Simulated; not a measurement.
The relaxed structure here is a generated cell of NiGe: the first start was made by placing the elements on the sites of a structure type, and the end was not matched to a known phase here, so it may be hypothetical.

The end point of a relaxation of NiGe. Method: PBE (plane waves to 420 eV, PAW, scalar-relativistic).

```cif
data_Ge6Ni6
_chemical_formula_sum 'Ge6 Ni6'
_space_group_name_H-M_alt 'P 1'
_space_group_IT_number 1
_cell_length_a 2.87976
_cell_length_b 2.87976
_cell_length_c 24.57882
_cell_angle_alpha 90.000
_cell_angle_beta 90.000
_cell_angle_gamma 120.000
loop_
_space_group_symop_operation_xyz
  'x, y, z'
loop_
_atom_site_label
_atom_site_type_symbol
_atom_site_fract_x
_atom_site_fract_y
_atom_site_fract_z
_atom_site_occupancy
Ge1 Ge 0.00000 0.00000 0.48512 1
Ge2 Ge 0.00000 0.00000 0.98512 1
Ge3 Ge 0.66667 0.33333 0.31847 1
Ge4 Ge 0.33333 0.66667 0.81847 1
Ge5 Ge 0.66667 0.33333 0.65181 1
Ge6 Ge 0.33333 0.66667 0.15181 1
Ni1 Ni 0.00000 0.00000 0.38943 1
Ni2 Ni 0.00000 0.00000 0.88943 1
Ni3 Ni 0.66667 0.33333 0.22268 1
Ni4 Ni 0.33333 0.66667 0.72268 1
Ni5 Ni 0.66667 0.33333 0.55620 1
Ni6 Ni 0.33333 0.66667 0.05620 1
```

### Question
Determine the symmetry and give the standard cell with its independent sites.

### Answer
Space group P6₃mc (No. 186); a = 2.880 Å, b = 2.880 Å, c = 24.579 Å, α = 90.00°, β = 90.00°, γ = 120.00°

```
atom  site  symmetry       x       y       z
----  ----  --------  ------  ------  ------
Ge      2a       3m.  0.0000  0.0000  0.4851
Ge      2b       3m.  0.6667  0.3333  0.3185
Ge      2b       3m.  0.3333  0.6667  0.1518
Ni      2a       3m.  0.0000  0.0000  0.3894
Ni      2b       3m.  0.6667  0.3333  0.2227
Ni      2b       3m.  0.3333  0.6667  0.0562
```

### Question
Give the shortest distances between elements (the closest pairs, up to four, under 3.6 Å).

### Answer
Ge–Ni 2.35 Å; Ge–Ge 2.88 Å; Ni–Ni 2.88 Å.

The volume per atom comes out as 14.71 Å³ and the band gap comes out as no gap (metallic). The density of states at the Fermi level comes out as about 0.59 states/eV/atom (0.05 eV Fermi–Dirac broadening, 15×15×2 k-mesh) and the magnetic moment comes out as zero (the starting moments vanished).

No spin polarisation in the result: the starting moments vanished. A magnetic state may lie lower.

The run could not lose the symmetry of its start: the end is stationary, and may be a saddle point rather than a minimum.
